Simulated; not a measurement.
**EuCd and its competing phases**

Computed with DFT PBE, scalar-relativistic, plane waves, PAW. All cells share a 420 eV cutoff and Γ-centred k meshes spaced at most about 0.3 Å⁻¹ (about 0.25 or finer for metals, 2π included). Spin is collinear.

Energies over the elements count from the elements' standard structures at the same level, with no fitted energy shifts.

Temperature and zero-point effects are left out. The 4f shell of Eu is treated without a Hubbard U, which places its levels poorly. The magnetic state reached may not be the lowest.

The competitors are the elements and 3 reference phases of this chemical system (from databases or known types: EuCd, EuCd11, EuCd2), relaxed at the same level; other known phases may be missing.

The candidate was reached from: TmBi type (Fm-3m).

```xyz
2
Lattice="0.0000 3.3119 3.3119 3.3119 0.0000 3.3119 3.3119 3.3119 0.0000" Properties=species:S:1:pos:R:3 pbc="T T T"
Eu    3.3119    3.3119    3.3119
Cd    0.0000    0.0000    0.0000
```

Question: Is it stable, and against what?

Answer: Not the lowest form: another structure of the same formula lies lower. Its formation energy is -0.121 eV/atom. The lowest competing phase at this composition is this:

```csv
phase,space group,source,share of atoms,ΔE_f (eV/atom)
EuCd,Pm-3m (No. 221),Materials Project,1.0000,-0.377
```

The candidate lies 0.26 eV/atom above this phase. The candidate matches no cell in the subsets of the Crystallography Open Database and the Materials Project at hand. A phase this far over the hull is unlikely to be made. It has the rock salt type. It carries parallel moments up to 6.9 μB.
